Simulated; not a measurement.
B4C:
```cif
data_C6B24
_chemical_formula_sum 'B24 C6'
_space_group_name_H-M_alt 'Cm'
_space_group_IT_number 8
_space_group_name_Hall 'C -2y'
_cell_length_a 8.75303
_cell_length_b 5.59435
_cell_length_c 5.04512
_cell_angle_alpha 90.000
_cell_angle_beta 118.806
_cell_angle_gamma 90.000
loop_
_atom_site_label
_atom_site_type_symbol
_atom_site_symmetry_multiplicity
_atom_site_Wyckoff_symbol
_atom_site_fract_x
_atom_site_fract_y
_atom_site_fract_z
_atom_site_occupancy
B1 B 2 a 0.00815 0.50000 0.16254 1
B2 B 4 b 0.33677 0.16094 0.51530 1
B3 B 4 b 0.16856 0.33755 0.49539 1
B4 B 2 a 0.19343 0.50000 0.81942 1
B5 B 2 a 0.30999 0.00000 0.18815 1
B6 B 4 b 0.44248 0.25430 0.30521 1
B7 B 4 b 0.06070 0.24326 0.70081 1
B8 B 2 a 0.49948 0.50000 0.01095 1
C1 C 2 a 0.49697 0.00000 0.82499 1
C2 C 2 a 0.37578 0.50000 0.11842 1
C3 C 2 a 0.12053 0.00000 0.89604 1
```
(The calculation used a cell of 15 atoms; values per cell refer to that cell.)

Relaxed at zero pressure with r²SCAN (plane waves, PAW).

Question: The volume is lowered by 6 % and shape and atoms relax at that volume. What pressure results, and how do the axes share the change?

Answer: 16.9 GPa; a -2.1 %, b -2.0 %, c -2.2 %; the energy rises by 22 meV/atom.

Question: The gap sampled on the k-mesh is 3.22 eV before. And after?

Answer: 3.17 eV.

Question: Give the new structure.

Answer: 
Space group Cm (No. 8); a = 8.567 Å, b = 5.481 Å, c = 4.932 Å, α = γ = 90.00°, β = 118.53°

```tsv
atom	site	symmetry	x	y	z
B	2a	m	0.0089	0.5000	0.1618
B	4b	1	0.3366	0.1611	0.5165
B	4b	1	0.1689	0.3374	0.4937
B	2a	m	0.1929	0.5000	0.8187
B	2a	m	0.3105	0.0000	0.1881
B	4b	1	0.4428	0.2548	0.3048
B	4b	1	0.0606	0.2427	0.7011
B	2a	m	0.4998	0.5000	0.0133
C	2a	m	0.4960	0.0000	0.8248
C	2a	m	0.3733	0.5000	0.1190
C	2a	m	0.1222	0.0000	0.8962
```

The phase is kept; no other phase was compared at this pressure.

The first step of the workflow began from a Materials Project structure, measured or hypothetical; the Crystallography Open Database copy checked does not list it. Its standing as an ambient phase is unchecked. The r²SCAN relaxation kept the symmetry of its start; of distortions, only those at the zone centre were tested.

Potentials: the later of the program's two PAW sets.
